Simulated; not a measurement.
CdSe:
```
CELL_PARAMETERS angstrom
      0.00000     2.86865     2.86865
      2.86865     0.00000     2.86865
      2.86865     2.86865     0.00000
ATOMIC_POSITIONS crystal
  Se 0.00000 0.00000 0.00000
  Cd 0.50000 0.50000 0.50000
```

Relaxed with PBE. Special points in fractions of this cell's reciprocal vectors: Γ (0.000, 0.000, 0.000); X (0.500, 0.000, 0.500); U (0.625, 0.250, 0.625); K (0.375, 0.375, 0.750); L (0.500, 0.500, 0.500); W (0.500, 0.250, 0.750).

Question: List the band energies nearest the Fermi level at these points for plane-wave PAW PBE.

Answer: In eV from the Fermi level; about four levels below and three above (degenerate sets whole), none deeper than 8.9 eV; … stands for higher levels left out; points with the same levels are listed once.

```csv
k,below,above
Γ,-7.92 -7.92 -7.92 -0.63 -0.63 -0.63,0.10 …
X,-4.11 -2.07 -2.07 -0.45,5.47 9.70 …
U,-7.45 -3.60 -3.57 -1.41,1.48 6.23 8.12
L,-7.78 -7.78 -4.95 -0.05 -0.05,3.01 5.26 5.26
W,-7.38 -3.16 -3.16 -3.04,2.91 5.83 …
```

Space group Fm-3m (rock salt). This is a known high-pressure phase of the composition, computed here at zero pressure and temperature. The PBE relaxation kept the symmetry of its start; of distortions, only those at the zone centre were tested. Spin–orbit coupling is left out wherever it is not named.

Potentials: the later of the program's two PAW sets.
